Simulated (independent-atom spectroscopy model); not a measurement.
# Simulated characterisation of Yb₅Sb₃

Density 8.369 g/cm³ (from a cell in the Crystallography Open Database); formula mass 1230 g/mol; mass fractions Yb 70.3 %, Sb 29.7 %.

**Electron mean free paths.** Computed with TPP-2M (inelastic) and free-atom Dirac partial waves (elastic, transport); the effective attenuation length for overlayers is L = λ(1 − 0.738 ω) with albedo ω = λ/(λ + λ_tr). The TPP-2M gap parameter is set to 0, which shortens the paths if the solid is an insulator. Both formulas are extrapolated above 2 keV.

TPP-2M valence count per formula unit: 55; free-electron plasmon energy 17.6 eV.

| energy (eV) | inelastic λ (nm) | elastic (nm) | transport (nm) | albedo | attenuation length (nm) |
| --- | --- | --- | --- | --- | --- |
| 100 | 0.522 | 0.378 | 1.73 | 0.232 | 0.433 |
| 108 | 0.533 | 0.391 | 1.80 | 0.229 | 0.443 |
| 300 | 0.869 | 0.607 | 2.43 | 0.263 | 0.700 |
| 700 | 1.53 | 0.913 | 3.56 | 0.301 | 1.19 |
| 1400 | 2.58 | 1.29 | 6.83 | 0.274 | 2.06 |
| 2000 | 3.41 | 1.55 | 10.2 | 0.250 | 2.78 |
| 2660 | 4.27 | 1.81 | 14.6 | 0.227 | 3.56 |
| 3000 | 4.71 | 1.93 | 16.9 | 0.218 | 3.95 |

**Electron-excited X-ray lines.** Line intensities are computed for a thin foil, without absorption or detector efficiency. Only a fixed set of main lines is modelled (Kα, Kβ; from Sc Lℓ, Lη, Lα, Lβ1-4,6,15, Lγ1-3; from Gd Mα and Mβ, which are rough), and Siegbahn partners within 80 eV are merged at their weighted mean. Lines under 0.5 % are left out.

Conditions: 60 keV beam, spectrum up to 20 keV.

```
energy (keV)  assignment  relative intensity
       1.522    Yb Mα1,2               100.0
       1.570       Yb Mβ                25.8
       3.188       Sb Lℓ                 1.3
       3.604    Sb Lα1,2                34.6
       3.844      Sb Lβ1                15.0
       3.915    Sb Lβ3,4                 5.7
       4.101   Sb Lβ2,15                 4.4
       4.349      Sb Lγ1                 1.9
       4.600    Sb Lγ2,3                 1.2
       6.545       Yb Lℓ                 2.0
       7.411    Yb Lα1,2                45.7
       8.313      Yb Lβ4                 3.6
       8.402      Yb Lβ1                18.5
       8.537      Yb Lβ3                 4.7
       8.757   Yb Lβ2,15                 7.8
       9.780      Yb Lγ1                 3.3
      10.121    Yb Lγ2,3                 2.1
```

**Photoelectron survey.** Peak areas are calculated for a homogeneous solid (computed cross sections, dipole angular factors, TPP-2M paths, tabulated binding energies of the elements, no chemical shifts). The TPP-2M gap parameter is set to 0, which shortens the paths if the solid is an insulator. At this photon energy non-dipole terms are ignored and TPP-2M is extrapolated. Listed are full shells bound by more than 14 eV, with kinetic energy above 150 eV and area above 1 % of the strongest (a doublet is listed only if both partners pass the cuts on binding and kinetic energy, and then whole if its stronger partner passes 1 %); Auger lines and the 2s levels of N, O and F are left out, and shallow levels are bands in real solids.

Conditions: photon energy 2984.3 eV, 60° between source and analyser.

Peaks as binding energy (eV) (assignment, relative intensity): 24.1 (Yb 5p3/2, 2.9), 30.3 (Yb 5p1/2, 1.5), 32.1 (Sb 4d5/2, 2.5), 33.3 (Sb 4d3/2, 1.8), 52.0 (Yb 5s, 1.6), 95.6 (Sb 4p, 7.0), 153.2 (Sb 4s, 2.4), 182.4 (Yb 4d5/2, 25.3), 191.2 (Yb 4d3/2, 18.2), 339.7 (Yb 4p3/2, 21.3), 388.7 (Yb 4p1/2, 10.5), 480.5 (Yb 4s, 8.5), 528.2 (Sb 3d5/2, 16.4), 537.5 (Sb 3d3/2, 11.6), 766.4 (Sb 3p3/2, 20.5), 812.7 (Sb 3p1/2, 10.6), 940.0 (Sb 3s, 8.4), 1528.0 (Yb 3d5/2, 100.0), 1576.0 (Yb 3d3/2, 69.4), 1950.0 (Yb 3p3/2, 43.7), 2173.0 (Yb 3p1/2, 16.7), 2398.0 (Yb 3s, 9.4).

**X-ray optical constants.** With n = 1 − δ + iβ, δ and β are computed by summing Henke factors over the formula unit; they are rough near edges. The attenuation length counts photoabsorption alone, and no critical angle is given where β exceeds 0.3 δ.

| hν (eV) | δ | β | attenuation length (μm) | critical angle (°) |
| --- | --- | --- | --- | --- |
| 91.84 | 3.440e-02 | 4.386e-02 | 0.0245 | – |
| 277 | 5.854e-03 | 4.541e-03 | 0.0784 | – |
| 397 | 3.351e-03 | 2.289e-03 | 0.109 | – |
| 1486.7 | 3.378e-04 | 1.142e-04 | 0.581 | – |
| 2810 | 1.613e-04 | 4.719e-05 | 0.744 | 1.03 |
| 3720 | 9.326e-05 | 1.791e-05 | 1.48 | 0.783 |
| 4540 | 6.264e-05 | 1.282e-05 | 1.70 | 0.641 |
| 9251.7 | 1.500e-05 | 2.133e-06 | 5.00 | 0.314 |
| 12398.4 | 9.032e-06 | 1.075e-06 | 7.40 | 0.244 |

The total electron density is 2.06 per Å³.
